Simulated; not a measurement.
A starting guess for ScPt3:

```
CELL_PARAMETERS angstrom
     -2.00041     2.00041     4.45579
      2.00041    -2.00041     4.45579
      2.00041     2.00041    -4.45579
ATOMIC_POSITIONS crystal
  Pt 0.50000 0.50000 0.00000
  Pt 0.75000 0.25000 0.50000
  Pt 0.25000 0.75000 0.50000
  Sc 0.00000 0.00000 0.00000
```

Task: What pressure does DFT-PBEsol with PAW potentials find here?

Result: -19.3 GPa.

Task: Cell and atoms are relaxed under the start's symmetry. What changes?

Result: The volume shrinks by 12.1 % and the energy changes by -178 meV/atom; space group I4/mmm. Structure at the end of this first relaxation, on a 12×12×12 k-mesh:
```
CELL_PARAMETERS angstrom
     -1.97142     1.97142     4.03167
      1.97142    -1.97142     4.03167
      1.97142     1.97142    -4.03167
ATOMIC_POSITIONS crystal
  Pt 0.50000 0.50000 0.00000
  Pt 0.75000 0.25000 0.50000
  Pt 0.25000 0.75000 0.50000
  Sc 0.00000 0.00000 0.00000
```

The cell is a constructed one: a structure type filled with these elements; neither database checked (COD, Materials Project) lists it. COD files the formula under space group No. 221. Its standing as an ambient phase is unchecked. Symmetry was held in the PBEsol relaxation; whether a distortion lowers the energy is not shown. The run is not spin-polarised. Spin–orbit coupling is left out wherever it is not named.

Potentials: the earlier of the program's two PAW sets. The files were generated under PBE; for other functionals the program regenerates the frozen cores, and for LDA and PBEsol the local potential too.
